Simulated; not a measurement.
**EuTa2Te4, settings compared**

input.yaml:

```yaml
crystal:
  lattice:
    - [0.0, 6.23154747, 0.0]
    - [6.23154747, 0.0, 0.0]
    - [3.11577323, 3.11577323, -6.22951207]
  atoms:
    - { symbol: Ta, position: [0.5, 0.5, 0.0], spin: 1.0 }
    - { symbol: Ta, position: [0.75, 0.25, 0.5], spin: 1.0 }
    - { symbol: Eu, position: [0.0, 0.0, 0.0], spin: 6.8 }
    - { symbol: Te, position: [0.375, 0.375, 0.75] }
    - { symbol: Te, position: [0.625, 0.125, 0.25] }
    - { symbol: Te, position: [0.875, 0.875, 0.75] }
    - { symbol: Te, position: [0.125, 0.625, 0.25] }
kpoints:
  mp_grid: { grid: [3, 3, 3], shift: [0, 0, 0] }
magnetization:
  spin_polarized: true
scf:
  occupations: { method: gaussian, width: 0.211 }
hamiltonian:
  pseudopotentials: { kind: paw }
  xc: pbe
  hubbard:
    projectors: all-electron-ortho-atomic
    sites: [{ species: Eu, l: f, u_eff: 3.51 }]
basis:
  ecutwfc: 420
output:
  forces: true
  stress: true
  eigenvalues: true
```

Run with:

```bash
dft run input.yaml --threads 1 --pin off --max-ram 2560MiB --backend cpu --events-out ev --progress --plain --runs-dir out
```

Origin of the cell: a known structure type with other elements, at an estimated volume, so it need not be a known compound.

Output of this run (shortened):

```
SCF iter   1: F=—  HF=-56548.165809 eV  Δρ=2.49e-2  dr2=4.98e0  dr2_m=6.08e-1  M=8.552 μB ∫|m|=8.755 μB
SCF iter   2: F=—  HF=-56547.889668 eV  Δρ=1.91e-2  dr2=2.80e0  dr2_m=3.42e-1  M=8.836 μB ∫|m|=9.035 μB
SCF iter   3: F=—  HF=-56548.819754 eV  Δρ=1.36e-2  dr2=7.01e-1  dr2_m=1.16e-1  M=9.212 μB ∫|m|=9.446 μB
SCF iter   4: F=—  HF=-56548.480780 eV  Δρ=4.63e-3  dr2=2.42e-1  dr2_m=1.10e-2  M=9.477 μB ∫|m|=9.736 μB
SCF iter   5: F=—  HF=-56548.457811 eV  Δρ=2.42e-3  dr2=6.11e-2  dr2_m=7.74e-3  M=9.733 μB ∫|m|=10.029 μB
[… 16 lines left out …]
SCF iter  12: F=—  HF=-56548.443763 eV  Δρ=1.12e-3  dr2=4.99e-3  dr2_m=1.54e-3  M=4.570 μB ∫|m|=9.623 μB  defer=14
SCF iter  13: F=—  HF=-56548.449113 eV  Δρ=6.96e-4  dr2=3.06e-3  dr2_m=8.12e-4  M=4.478 μB ∫|m|=9.726 μB  defer=14
SCF iter  14: F=—  HF=-56548.511062 eV  Δρ=4.09e-6  dr2=4.56e-8  dr2_m=1.42e-8  M=10.451 μB ∫|m|=10.898 μB
SCF iter  15: F=—  HF=-56548.511062 eV  Δρ=4.26e-6  dr2=5.36e-8  dr2_m=1.20e-8  M=10.452 μB ∫|m|=10.899 μB
SCF iter  16: F=-56548.511062 eV  HF=-56548.511062 eV  Δρ=1.87e-6  dr2=1.24e-8  dr2_m=4.07e-9  M=10.452 μB ∫|m|=10.899 μB
SCF 1 converged in 16 iterations: F = -56548.511062 eV  dr2 = 1.24e-8
SCF converged after 26 iterations (10 of them in the search for the orbital order of the open f shells)
Magnetization: 10.4516 μB (58.7258 up, 48.2742 down)
Absolute magnetization: 10.9084 μB (∫|ρ↑−ρ↓|, with the PAW one-centre terms)
Spin contamination: 0.0587 ħ² per cell (⟨S²⟩ above its minimum at these occupations)
Per-site moments (μB) at R_I (Å): [(0.988251, 1.112944), (0.996100, 1.112944), (6.748250, 1.112944), (-0.031140, 1.112944), (-0.031140, 1.112944), (-0.031140, 1.112944), (-0.031140, 1.112944)]
Free energy (F): -56548.511062 eV
Harris-Foulkes:  -56548.511062 eV  (|F-HF|=3.83e-9)
Internal energy: -56548.380205 eV  (E = F + TS)
E sigma→0 (E₀):  -56548.445633 eV
Entropy (-TS):   -0.130857 eV (-18.694 meV/atom)
Fermi energy:    9.028385 eV
--- Per-component energies (eV) ---
  E_band       = -1589.071270
  E_kinetic    = 1822.194856
  E_local      = -10542.849810  (includes V_loc(G=0)·N_el)
  E_nonlocal   = -738.887501
  E_hartree    = 5441.492990
  E_xc         = -1114.280172
  E_vxc        = -1031.448439  (∫ρ·V_xc dr)
  E_hubbard    = 0.213312  (on-site DFT+U / exact-exchange correction)
  E_vhub       = -11.726801  (the Hubbard potential's part of the band-sum identity)
  E_paw        = -41831.612850  (= ΣΔE_a)
  E_vpaw       = -1969.336291  (= ΣTr[D̂ρ^β])
  E_aug_tail   = -0.000473  (compensation charges beyond the density's cutoff)
  E_ewald      = -9584.650557
  E_smearing   = -0.130857  (= −TS)
[… 6 lines left out …]
  atom   4  Te     1.915046     1.685787     1.911971
  atom   5  Te     1.685786    -1.915046    -1.911971
  atom   6  Te    -1.915046    -1.685786     1.911972
  atom   7  Te    -1.685787     1.915046    -1.911971
  max |Σ_I F_I| component: 2.22e-16 eV/Å
--- Stress (GPa, compression-positive) ---
        8.030161      -0.000000      -0.000000
        0.000000       8.030161      -0.000000
       -0.000000      -0.000000       7.438665
  P = ⅓ Tr σ = 7.8330 GPa (78.330 kbar)
Occupation matrices written to <dir>
```

The same input was run again with these changes:

1. `scf.n_extra_bands` default → 2
2. `scf.occupations.method` gaussian → fermi_dirac; `scf.occupations.width` 0.211 → 0.15
3. `scf.occupations.method` gaussian → fermi_dirac; `scf.occupations.width` 0.211 → 0.1

```json
{"run": "base", "end": "converged", "SCF iterations": "26", "P (GPa)": "7.83", "max force component (eV/Å)": "1.915", "moment (μB)": "10.45", "ΔE(σ→0) (meV/atom)": "0"}
{"run": "1", "end": "input refused", "SCF iterations": "0", "P (GPa)": "–", "max force component (eV/Å)": "–", "moment (μB)": "–", "ΔE(σ→0) (meV/atom)": "–"}
{"run": "2", "end": "converged", "SCF iterations": "26", "P (GPa)": "7.60", "max force component (eV/Å)": "1.922", "moment (μB)": "9.81", "ΔE(σ→0) (meV/atom)": "2.14"}
{"run": "3", "end": "converged", "SCF iterations": "27", "P (GPa)": "7.78", "max force component (eV/Å)": "1.916", "moment (μB)": "10.32", "ΔE(σ→0) (meV/atom)": "0.30"}
```

Energies are compared only where functional, datasets, charge and starting cell are the same.

Caveats of the base run: no spin-orbit coupling, though heavy elements are present; one start, so the magnetic state may not be the lowest; the k mesh is coarse if the cell is a metal; wide smearing.

The base run took 65 s on 1 thread of Intel(R) Xeon(R) Platinum 8488C (Sapphire Rapids), with other jobs on the host, peak memory 0.8 GiB, from the program's own first density.
